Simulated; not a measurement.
Mg₂BeN₂:
```
CELL_PARAMETERS angstrom
     -1.55759     1.55759     5.48448
      1.55759    -1.55759     5.48448
      1.55759     1.55759    -5.48448
ATOMIC_POSITIONS crystal
  Mg 0.66462 0.66462 0.00000
  Mg 0.33538 0.33538 0.00000
  Be 0.00000 0.00000 0.00000
  N  0.86097 0.86097 0.00000
  N  0.13903 0.13903 0.00000
```

Relaxed with r²SCAN.

**Question.** Which orbitals make up the states near the band edges in r²SCAN in a plane-wave PAW code?

**Answer.** Top 1 eV of the valence band: N 2p 95 %. Bottom 1 eV of the conduction band: N 2p 21 %, N 2s 20 %, Be 2s 19 %, Mg 3s 16 %, outside the projected shells 23 %. Projections are on Löwdin-orthogonalised atomic valence shells; empty p or d shells of many metals are not among them.

**Question.** Tabulate the density of states.

**Answer.** States/eV per cell of 5 atoms, in 0.25 eV bins, energy from the valence-band maximum.

```csv
E (eV),total,N 2p,Mg 3s,Be 2s
-7.85,0.00,0.00,0.00,0.00
-7.60,0.00,0.00,0.00,0.00
-7.35,0.00,0.00,0.00,0.00
-7.10,0.00,0.00,0.00,0.00
-6.85,0.00,0.00,0.00,0.00
-6.60,0.00,0.00,0.00,0.00
-6.35,0.00,0.00,0.00,0.00
-6.10,0.00,0.00,0.00,0.00
-5.85,0.00,0.00,0.00,0.00
-5.60,0.01,0.00,0.00,0.00
-5.35,0.77,0.50,0.18,0.06
-5.10,1.24,0.83,0.25,0.09
-4.85,1.59,1.11,0.26,0.12
-4.60,2.14,1.56,0.30,0.14
-4.35,3.68,2.82,0.53,0.12
-4.10,2.31,1.74,0.33,0.08
-3.85,2.16,1.67,0.22,0.08
-3.60,1.49,1.16,0.11,0.07
-3.35,1.77,1.42,0.08,0.09
-3.10,1.92,1.57,0.06,0.09
-2.85,1.96,1.66,0.05,0.07
-2.60,3.70,3.28,0.08,0.08
-2.35,4.10,3.71,0.06,0.06
-2.10,3.41,3.12,0.05,0.03
-1.85,2.66,2.43,0.06,0.02
-1.60,2.29,2.08,0.06,0.01
-1.35,2.29,2.10,0.05,0.01
-1.10,2.34,2.17,0.03,0.00
-0.85,2.24,2.10,0.02,0.00
-0.60,1.38,1.31,0.01,0.00
-0.35,1.50,1.44,0.00,0.00
-0.10,1.06,1.03,0.00,0.00
0.15,0.00,0.00,0.00,0.00
0.40,0.00,0.00,0.00,0.00
0.65,0.00,0.00,0.00,0.00
0.90,0.00,0.00,0.00,0.00
1.15,0.00,0.00,0.00,0.00
1.40,0.00,0.00,0.00,0.00
1.65,0.01,0.00,0.00,0.00
1.90,0.04,0.01,0.01,0.01
2.15,0.07,0.01,0.01,0.01
2.40,0.26,0.06,0.03,0.04
2.65,0.81,0.17,0.08,0.09
2.90,1.54,0.37,0.17,0.17
3.15,2.62,0.61,0.39,0.27
3.40,2.16,0.51,0.37,0.24
3.65,0.50,0.11,0.11,0.05
3.90,0.02,0.00,0.00,0.00
4.15,0.08,0.00,0.01,0.00
4.40,0.14,0.01,0.02,0.00
4.65,0.20,0.01,0.02,0.00
4.90,0.25,0.02,0.02,0.01
5.15,0.32,0.02,0.02,0.01
5.40,0.48,0.03,0.04,0.04
5.65,0.77,0.06,0.06,0.10
5.90,1.22,0.10,0.10,0.22
6.15,1.65,0.16,0.13,0.36
```

Space group I4/mmm. The start of the workflow was typed in or built on a structure type; neither database checked (COD, Materials Project) lists it. Its standing as an ambient phase is unchecked. The cell was relaxed with r²SCAN under the symmetry of its start; whether a distortion lowers the energy is not shown.

Potentials: the earlier of the program's two PAW sets. The files were generated under PBE; for other functionals the program regenerates the frozen cores, and for LDA and PBEsol the local potential too.
